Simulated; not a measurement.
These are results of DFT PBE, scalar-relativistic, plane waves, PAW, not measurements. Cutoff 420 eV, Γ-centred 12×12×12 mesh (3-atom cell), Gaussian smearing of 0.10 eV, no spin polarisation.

Energies over the elements count from the elements' standard structures at the same level, with no fitted energy shifts.

Task: Give a relaxed trial structure of a trigonal metal made of Ba and Te, with a formation energy near −1.10 eV/atom and about 54 Å³ per atom, in a cell of 3 atoms. Its symmetry should be R-3m (No. 166).

Result: Ba2Te, space group R-3m (No. 166). Around Ba lie 3 Te at 3.47 Å; Te is surrounded by 6 Ba at 3.47 Å.

```cif
data_structure
_symmetry_space_group_name_H-M 'R-3m:H'
_symmetry_Int_Tables_number 166
_cell_length_a 4.8082
_cell_length_b 4.8082
_cell_length_c 24.4742
_cell_angle_alpha 90.000
_cell_angle_beta 90.000
_cell_angle_gamma 120.000
_cell_volume 490.00
loop_
_atom_site_label
_atom_site_type_symbol
_atom_site_symmetry_multiplicity
_atom_site_Wyckoff_symbol
_atom_site_fract_x
_atom_site_fract_y
_atom_site_fract_z
_atom_site_occupancy
Ba1 Ba 6 c 0.00000 0.00000 0.75164 1
Te1 Te 3 a 0.00000 0.00000 0.00000 1
```

| Quantity | Value |
| --- | --- |
| Volume per atom | 54.44 Å³ |
| Density | 4.09 g/cm³ |
| Energy over the elements | −1.10 eV/atom |
| Gap on the 12×12×12 mesh of the 3-atom cell | 0 eV (a metal) |

The structure comes from a generated guess, relaxed at this level; another structure or a mixture of phases may lie lower. The answer needn't be unique; the calculation gave this one.

Spin–orbit coupling, which can matter for Te, is left out. The reference form of Te is held partly by dispersion forces, which this level lacks. A later test with randomly moved atoms came back to the same energy, though modes that don't fit the test's cell weren't probed.

Cost: of two of the runs behind this (PBE cell relaxation; inputs of 3 atoms), the shorter took 19 s of wall time and the longer 2.2 min, on one thread of Intel Xeon 6975P-C (Granite Rapids). Launch command: `dft run input.yaml --threads 1 --pin off --max-ram 2560MiB --backend cpu --events-out ev --progress --plain --runs-dir out`. The hosts were shared, so the times are rough. The program was a development build.
